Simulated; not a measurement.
## Formation energy of RaIn in the CsCl-type structure

The computed numbers are results of PBEsol, scalar-relativistic (no spin polarisation) in a plane-wave PAW code at 600 eV, 8×8×8 k-mesh, Gaussian smearing of 0.05 eV; PAW files: the program's generated set soft_2.

The cell came from substitution into a structure type; no database entry of this phase was matched, which doesn't show that none exists.

Symmetry: Pm-3m, No. 221, cubic system. The conventional cell has a = 4.281 Å, b = 4.281 Å, c = 4.281 Å, α = 90.00°, β = 90.00°, γ = 90.00°. Ra (site symmetry m-3m) has 8 In at 3.71 Å as nearest neighbours. In (site symmetry m-3m) is surrounded by 8 Ra at 3.71 Å. (Neighbours are counted to 15 % beyond the shortest distance.)

The elements were computed in their standard states with the same datasets, cutoff and functional (metals past bismuth relaxed, though not below 94.5 % of their measured volumes, the rest of the way estimated from pressure and bulk modulus). Absolute energies hang on the potentials; compare differences alone.

Energy of the relaxed cell (2 atoms, smearing extrapolated to zero): -20711.398 eV. Elements, in eV/atom: Ra -15185.392, In -5525.409.

What is the formation energy?

[-20711.398 − (1 × -15185.392 + 1 × -5525.409)] / 2 = -0.30 eV/atom, or -29 kJ per mole of atoms.

The value is for 0 K, without zero-point energy. A negative value shows stability against the elements alone, not against other compounds or structures.

The calculation's cell holds 33 valence electrons, an odd number. Without magnetic order each band takes two, so one stays part-filled and the crystal must be a metal.

Scalar-relativistic only: spin–orbit splittings of the heavy atoms' levels are missing.

Cost: 5 of the runs behind this (PBEsol single point; inputs of 2 atoms) took 3 to 8.7 s of wall time each (median 3.3 s), on 4 threads (processor not recorded). The program was a development build.
